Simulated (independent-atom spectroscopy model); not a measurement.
Dy₆Ni₂Sn: ion backscattering

Material: Dy₆Ni₂Sn, density 8.801 g/cm³ (from a DFT-relaxed cell). Calculated for a thin film: kinematic factor at the mean atomic weight, Rutherford cross section in the laboratory frame with L'Ecuyer screening, area = atoms × cross section. Energy loss, isotope splitting and nuclear resonances are left out, resolution is ideal, and atoms about as light as the ion give no peak.

Conditions: 2 MeV ⁴He ions, scattering angle 165°.

```tsv
energy (keV)	assignment	relative intensity	kinematic factor	cross section (b/sr)
1529	Ni	6.0	0.7645	1.04
1752	Sn	9.6	0.8758	3.31
1815	Dy	100.0	0.9077	5.76
```
